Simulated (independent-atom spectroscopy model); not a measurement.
**Data sheet for MgO from an independent-atom model**

Density 3.58 g/cm³ (nominal value); formula mass 40.3 g/mol; mass fractions Mg 60.3 %, O 39.7 %.

**X-ray fluorescence.** Calculated with the Sherman equation for a thick sample under monochromatic light: primary fluorescence only, ideal detector. Only a fixed set of main lines is modelled (Kα, Kβ; from Sc Lℓ, Lη, Lα, Lβ1-4,6,15, Lγ1-3; from Gd Mα and Mβ, which are rough), and Siegbahn partners within 80 eV are merged at their weighted mean. Lines under 1 keV or 0.3 % are left out.

Conditions: 40 keV photons, incidence 90°, take-off 30° from the surface.

```csv
energy (keV),assignment,relative intensity,depth (μm)
1.254,"Mg Kα1,2",100.0,1.1
```

The depth is the 1/e sampling depth of each line in this geometry.

**Electron mean free paths.** Computed with TPP-2M (inelastic) and free-atom Dirac partial waves (elastic, transport); the effective attenuation length for overlayers is L = λ(1 − 0.738 ω) with albedo ω = λ/(λ + λ_tr). The TPP-2M gap parameter is 7.8 eV. Both formulas are extrapolated above 2 keV.

TPP-2M valence count per formula unit: 8; free-electron plasmon energy 24.3 eV.

```
energy (eV)  inelastic λ (nm)  elastic (nm)  transport (nm)  albedo  attenuation length (nm)
        100             0.646         0.266           0.534   0.548                    0.385
       1000              2.43          1.19            11.1   0.180                     2.11
       1200              2.80          1.37            14.8   0.159                     2.47
       1400              3.15          1.55            18.9   0.143                     2.82
       5000              8.87          4.51             161   0.052                     8.53
       5300              9.31          4.75             178   0.050                     8.97
       6300              10.8          5.56             241   0.043                     10.4
      10000              15.9          8.46             545   0.028                     15.6
```

**Electron-excited X-ray lines.** Calculated thin-foil intensities (RBEB ionisation, xraylib yields and rates) for an ideal detector. Only a fixed set of main lines is modelled (Kα, Kβ; from Sc Lℓ, Lη, Lα, Lβ1-4,6,15, Lγ1-3; from Gd Mα and Mβ, which are rough), and Siegbahn partners within 80 eV are merged at their weighted mean. Lines under 0.5 % are left out.

Conditions: 200 keV beam, spectrum up to 40 keV.

```
energy (keV)  assignment  relative intensity
       0.525     O Kα1,2                66.9
       1.254    Mg Kα1,2               100.0
```

**Photoelectron survey.** Simulated survey. Each area is atoms × Dirac-Hartree-Slater cross section × dipole angular factor (unpolarised light) × TPP-2M mean free path, with flat transmission and tabulated elemental binding energies, so there are no chemical shifts. The TPP-2M gap parameter is 7.8 eV. At this photon energy non-dipole terms are ignored and TPP-2M is extrapolated. Listed are full shells bound by more than 14 eV, with kinetic energy above 150 eV and area above 1 % of the strongest (a doublet is listed only if both partners pass the cuts on binding and kinetic energy, and then whole if its stronger partner passes 1 %); Auger lines and the 2s levels of N, O and F are left out, and shallow levels are bands in real solids.

Conditions: photon energy 5414.7 eV, 54.7° between source and analyser.

Peaks as binding energy (eV) (assignment, relative intensity): 49.3 (Mg 2p, 1.2), 88.6 (Mg 2s, 7.1), 532.0 (O 1s, 22.7), 1303.0 (Mg 1s, 100.0).
